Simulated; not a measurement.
Input:

TiPbO₃:
```yaml
crystal:
  lattice:
    - [3.83925, 0.00000, 0.00000]
    - [0.00000, 3.83925, 0.00000]
    - [0.00000, 0.00000, 4.78024]
  atoms:
    - { symbol: Ti, position: [0.50000, 0.50000, 0.48106] }
    - { symbol: Pb, position: [0.00000, 0.00000, 0.04002] }
    - { symbol: O, position: [0.50000, 0.50000, 0.84507] }
    - { symbol: O, position: [0.50000, 0.00000, 0.36992] }
    - { symbol: O, position: [0.00000, 0.50000, 0.36992] }
```

This is the PBE-relaxed structure.

**Question.** All from plane-wave PAW PBE, unless another level is named. Give the band gap.

**Answer.** 1.97 eV (indirect).

**Question.** What about the smallest direct gap on the standard path?

**Answer.** 2.89 eV.

**Question.** Next, the valence-band maximum?

**Answer.** at X.

**Question.** Next, the conduction-band minimum?

**Answer.** at Z (2 equivalent valleys).

**Question.** Next, the weight of the valence-edge state by species (Voronoi cells)?

**Answer.** O 74 %, Pb 25 %.

Space group P4mm. Its axis ratio c/a = 1.25 departs by over 6 % from that of the usual cell of this phase: another minimum, or an error of the functional. The PBE relaxation kept the symmetry of its start; its stability against distortions is not shown here. No spin polarisation was allowed. The volume moved by 18 % from the start of the relaxation. Spin–orbit coupling is left out wherever it is not named.

Potentials: the later of the program's two PAW sets.
